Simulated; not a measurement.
AlIr (CsCl type, Pm-3m) at seven volumes, DFT-PBEsol with PAW potentials, scaled uniformly. One row is withheld.

```tsv
V (Å³/atom)	P (GPa)
12.155	?
12.555	17.58
12.956	8.07
13.357	0.00
13.758	-6.83
14.158	-12.61
14.559	-17.49
```

Problem. Fit the shown pressures and predict the withheld one.

Solution. P = (3/2)B₀(x^(7/2) − x^(5/2))[1 + (3/4)(B′ − 4)(x − 1)] with x = (V₀/V)^(2/3). Least squares on the six rows gives V₀ = 13.357 Å³/atom, B₀ = 247 GPa, B′ = 4.54. At V = 12.155, x = 1.0649 and P = 28.87 GPa. The run itself gave 28.82 GPa.

The workflow started from a Materials Project entry (that database holds measured and hypothetical structures alike); the Crystallography Open Database copy checked does not list it. Its standing as an ambient phase is unchecked. The PBEsol relaxation kept the symmetry of its start; of distortions, only those at the zone centre were tested. The run is not spin-polarised. Spin–orbit coupling is left out wherever it is not named.

Potentials: the later of the program's two PAW sets.
